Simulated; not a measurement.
AlB2 (P6/mmm), relaxed with PBE (plane waves, PAW): a = b = 3.0089 Å, c = 3.2798 Å, α = β = 90.00°, γ = 120.00°.

- ΔH_f (eV/atom): -0.04
- B₀ by P(V) fit (GPa): 177

Question: The same phase is relaxed and computed with PBEsol in the same code. What are the cell and these values now?

Answer: a = 2.998 Å, b = 2.998 Å, c = 3.263 Å, α = 90.00°, β = 90.00°, γ = 120.00°.

- ΔH_f (eV/atom): -0.07
- B₀ by P(V) fit (GPa): 183

All cells were relaxed under the symmetry of their starts (and spin orders); stability against distortions was not tested throughout.

Potentials: the earlier of the program's two PAW sets. The files were generated under PBE; for other functionals the program regenerates the frozen cores, and for LDA and PBEsol the local potential too.

The program is a plane-wave DFT code.

Formation energies count from the lowest solids of the elements computed at the same level, not from gases.
